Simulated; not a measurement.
MgSnO3 (cubic perovskite, Pm-3m) under volume change, LDA in a plane-wave PAW code, scaled uniformly.

```json
[
 {"V (Å³/atom)": "11.222", "E − E(relaxed) (meV/atom)": "66.2", "P (GPa)": "20.83"},
 {"V (Å³/atom)": "11.592", "E − E(relaxed) (meV/atom)": "27.8", "P (GPa)": "12.71"},
 {"V (Å³/atom)": "11.962", "E − E(relaxed) (meV/atom)": "6.6", "P (GPa)": "5.83"},
 {"V (Å³/atom)": "12.332", "E − E(relaxed) (meV/atom)": "0.0", "P (GPa)": "0.01"},
 {"V (Å³/atom)": "12.702", "E − E(relaxed) (meV/atom)": "5.8", "P (GPa)": "-4.93"},
 {"V (Å³/atom)": "13.072", "E − E(relaxed) (meV/atom)": "22.2", "P (GPa)": "-9.10"},
 {"V (Å³/atom)": "13.442", "E − E(relaxed) (meV/atom)": "47.3", "P (GPa)": "-12.62"}
]
```

Problem. What does a third-order Birch–Murnaghan fit give for V₀, B₀ and B′?

Solution. V₀ = 12.33 Å³/atom, B₀ = 178 GPa, B′ = 4.5.

A made-up cell: these elements were put on the sites of a structure type; neither database checked (COD, Materials Project) lists it. Its standing as an ambient phase is unchecked. The LDA relaxation kept the symmetry of its start. At this level the phase is dynamically unstable (imaginary phonons). Spin–orbit coupling is left out wherever it is not named.

Potentials: the earlier of the program's two PAW sets. The files were generated under PBE; for other functionals the program regenerates the frozen cores, and for LDA and PBEsol the local potential too.
